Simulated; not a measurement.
Data:

SrMoO$_{4}$:
```xyz
12
Lattice="-2.7056 2.7056 5.9923 2.7056 -2.7056 5.9923 2.7056 2.7056 -5.9923" Properties=species:S:1:pos:R:3 pbc="T T T"
Sr     0.0000     0.0000     0.0000
Sr     0.0000     2.7056     2.9962
Mo     0.0000     0.0000     5.9923
Mo     2.7056     0.0000     2.9962
O      1.4271    -0.7462     2.0190
O      3.4519     1.4271    -0.9772
O      3.9842     0.7462     2.0190
O     -0.7462     1.2786     5.0152
O      1.2786     0.7462     6.9695
O      1.9594     1.2786     3.9733
O      1.4271     1.9594     0.9772
O      3.4519    -1.2786     3.9733
```

This is the r²SCAN-relaxed structure. Cartesian axes are those of the cell as given.

Task: All from plane-wave PAW r²SCAN, unless another level is named. Predict the Poisson's ratio.

Result: 0.29.

Task: Next, the elastic constants (relaxed ions, GPa)?

Result: C11 = 124, C12 = 61.5, C13 = 46.4, C33 = 108, C44 = 36.0, C66 = 46.0, C16 = -13.4.

Space group I4_1/a. The first step of the workflow began from a Materials Project structure, measured or hypothetical; the Crystallography Open Database files this formula in space group No. 88, but the cells were not matched. Its standing as an ambient phase is unchecked. Symmetry was held in the r²SCAN relaxation; its stability against distortions is not shown here. No spin polarisation was allowed. No Hubbard U is applied.

Potentials: the later of the program's two PAW sets.
